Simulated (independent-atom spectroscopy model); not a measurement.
X-ray reflectivity of ZnSe / LiF / SrTiO₃ / LiNbO₃ / Al₂O₃

Calculated: specular X-ray reflectivity by Parratt recursion with Névot-Croce roughness and Henke factors; no beam divergence or background; θ is the grazing angle of incidence, not 2θ. Photon energy 8047.8 eV; layers from the top.

| layer | density (g/cm³) | thickness (nm) | roughness of its top (nm) |
| --- | --- | --- | --- |
| ZnSe | 5.11 | 6.52 | 0.47 |
| LiF | 2.42 | 3.08 | 0.45 |
| SrTiO₃ | 4.89 | 1.99 | 0.51 |
| LiNbO₃ | 4.16 | 22.9 | 0.66 |
| Al₂O₃ | 3.95 | substrate | 0.4 |

(θ (°), log₁₀ R): (0.080, -0.01), (0.110, -0.01), (0.140, -0.01), (0.170, -0.02), (0.200, -0.03), (0.230, -0.04), (0.260, -0.06), (0.290, -0.53), (0.320, -1.06), (0.350, -1.17), (0.380, -1.23), (0.410, -1.29), (0.440, -1.30), (0.470, -1.36), (0.500, -1.46), (0.530, -1.56), (0.560, -1.67), (0.590, -1.83), (0.620, -2.05), (0.650, -2.32), (0.680, -2.63), (0.710, -3.08), (0.740, -4.01), (0.770, -4.12), (0.800, -3.39), (0.830, -3.08), (0.860, -2.88), (0.890, -2.76), (0.920, -2.72), (0.950, -2.74), (0.980, -2.80), (1.010, -2.86), (1.040, -2.95), (1.070, -3.10), (1.100, -3.30), (1.130, -3.54), (1.160, -3.78), (1.190, -4.08), (1.220, -4.43), (1.250, -4.51), (1.280, -4.32), (1.310, -4.22), (1.340, -4.19), (1.370, -4.16), (1.400, -4.15), (1.430, -4.21), (1.460, -4.36), (1.490, -4.52), (1.520, -4.63), (1.550, -4.73), (1.580, -4.82), (1.610, -4.77), (1.640, -4.62), (1.670, -4.51), (1.700, -4.47), (1.730, -4.45), (1.760, -4.41), (1.790, -4.41), (1.820, -4.46), (1.850, -4.56)

The reflectivity stays below one half from 0.29° on. Away from its ends the grid shows 3 minima deeper than 0.02 in log₁₀ R, and log₁₀ R is -4.6 at 1.85°.
